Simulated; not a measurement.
LuAlN$_{2}$:
Space group P3m1 (No. 156); a = b = 3.398 Å, c = 5.344 Å, α = β = 90.00°, γ = 120.00°

| atom | site | symmetry | x | y | z |
|---|---|---|---|---|---|
| Lu | 1b | 3m. | 0.3333 | 0.6667 | 0.9943 |
| N | 1b | 3m. | 0.3333 | 0.6667 | 0.4138 |
| Al | 1c | 3m. | 0.6667 | 0.3333 | 0.5064 |
| N | 1c | 3m. | 0.6667 | 0.3333 | 0.8555 |

Relaxed at zero pressure with PBEsol (plane waves, PAW).

Question: The volume is raised by 3 % and shape and atoms relax at that volume. What pressure results, and how do the axes share the change?

Answer: -4.2 GPa; a 1.0 %, b 1.0 %, c 1.0 %; the energy rises by 5 meV/atom.

Question: The gap sampled on the k-mesh is 2.13 eV before. And after?

Answer: 2.03 eV.

Question: Give the new structure.

Answer: 
Space group P3m1 (No. 156); a = 3.4323 Å, b = 3.4323 Å, c = 5.3953 Å, α = 90.00°, β = 90.00°, γ = 120.00°

```json
[
 {"atom": "Lu", "site": "1b", "symmetry": "3m.", "x": "0.3333", "y": "0.6667", "z": "0.9934"},
 {"atom": "N", "site": "1b", "symmetry": "3m.", "x": "0.3333", "y": "0.6667", "z": "0.4130"},
 {"atom": "Al", "site": "1c", "symmetry": "3m.", "x": "0.6667", "y": "0.3333", "z": "0.5076"},
 {"atom": "N", "site": "1c", "symmetry": "3m.", "x": "0.6667", "y": "0.3333", "z": "0.8559"}
]
```

The phase is kept; no other phase was compared at this pressure.

The start of the workflow was typed in or built on a structure type; neither database checked (COD, Materials Project) lists it. Its standing as an ambient phase is unchecked. The cell was relaxed with PBEsol under the symmetry of its start; its stability against distortions is not shown here. Scalar-relativistic: spin–orbit coupling is off unless named, which matters more the heavier the elements.

Potentials: the earlier of the program's two PAW sets. The files were generated under PBE; for other functionals the program regenerates the frozen cores, and for LDA and PBEsol the local potential too.
